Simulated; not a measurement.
La₂O₃ (trigonal A-type La2O3 structure, P-3m1) at seven volumes, plane-wave PAW LDA, shape and atoms relaxed at each. One row is withheld.

```json
[
 {"V (Å³/atom)": "14.143", "P (GPa)": "13.76"},
 {"V (Å³/atom)": "14.610", "P (GPa)": "8.52"},
 {"V (Å³/atom)": "15.076", "P (GPa)": "?"},
 {"V (Å³/atom)": "15.542", "P (GPa)": "-0.01"},
 {"V (Å³/atom)": "16.008", "P (GPa)": "-3.49"},
 {"V (Å³/atom)": "16.475", "P (GPa)": "-6.54"},
 {"V (Å³/atom)": "16.941", "P (GPa)": "-9.18"}
]
```

Q: Fit the shown pressures and predict the withheld one.

A: Third-order Birch–Murnaghan: P = (3/2)B₀(x^(7/2) − x^(5/2))[1 + (3/4)(B′ − 4)(x − 1)] with x = (V₀/V)^(2/3). Least squares on the six rows gives V₀ = 15.540 Å³/atom, B₀ = 123.9 GPa, B′ = 3.51. At V = 15.076, x = 1.0204 and P = 3.96 GPa. The run itself gave 3.97 GPa.

The LDA relaxation kept the symmetry of its start. Scalar-relativistic: spin–orbit coupling is off unless named, which matters more the heavier the elements.

Potentials: the earlier of the program's two PAW sets. The files were generated under PBE; for other functionals the program regenerates the frozen cores, and for LDA and PBEsol the local potential too.
